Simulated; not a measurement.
## Ga₃Os — Ga-69 NMR of the central transition

Cell: a Materials Project structure (computed, not necessarily an observed phase), taken as it stands.

Space group P4_2/mnm (No. 136); a = 6.4860, c = 6.7948 Å.

```csv
site,Wyckoff,site symmetry,x,y,z
Ga1,8j,..m,0.6544,0.3456,0.7339
Ga5,4c,2/m..,0.0000,0.5000,0.0000
Os,4g,m.2m,0.8388,0.1612,0.0000
```

One atom of each set is listed.

Level of theory: DFT, PBE, plane waves and PAW (field gradients read without the response of the frozen cores, which leaves them typically 4 to 6 % off), scalar-relativistic, 420 eV cutoff, Γ-centred 5×5×5 k-points, Fermi–Dirac smearing 0.05 eV.

Ga-69 has I = 3/2 and Q = 171.0 mb (Pyykkö 2018); at 23.5 T its Larmor frequency is ν₀ = 240.8 MHz. Only the quadrupole interaction is simulated: positions count from each site's isotropic chemical shift, and shift anisotropy, dipolar and J coupling are left out.

(1) What does the Ga-69 spectrum (static powder) show for each site?

Results:

(1) 

```tsv
site	first shell	C_Q (MHz)	η	P_Q (MHz)	δ_QIS (ppm)	breadth (kHz)
Ga1	3 Os at 2.48–2.59 Å, 6 Ga at 2.83–3.18 Å; also 5 Ga at 3.48–3.62 Å	69.1	0.94	78.6	-2665	4809
Ga5	2 Os at 2.43 Å, angle 180°; also 8 Ga at 2.92–3.05 Å	-96.7	0.09	96.8	-4041	5458
```

δ_QIS = −(ν_Q²/30ν₀²)[I(I+1) − 3/4](1 + η²/3) × 10⁶ ppm with ν_Q = 3|C_Q|/[2I(2I−1)]; it falls as 1/B₀² in ppm, and the breadth as 1/B₀ in kHz.

At Ga5 V_zz points along the line of its two bonds (within 6°).

With ν_Q/ν₀ up to 0.20, terms beyond second order are no longer negligible.

Without spin–orbit coupling the gradients at and beside Os can be off by some per cent, at some sites by more.

Hardware: 1 thread of AMD EPYC 9R45 (Zen 5) (x86_64; 16 cores open to the job, memory cap 3.0 GiB, no GPU), a shared host with a load of 0.4 a core. Wall time 18 s, CPU time 18 s, peak memory 0.91 GiB.
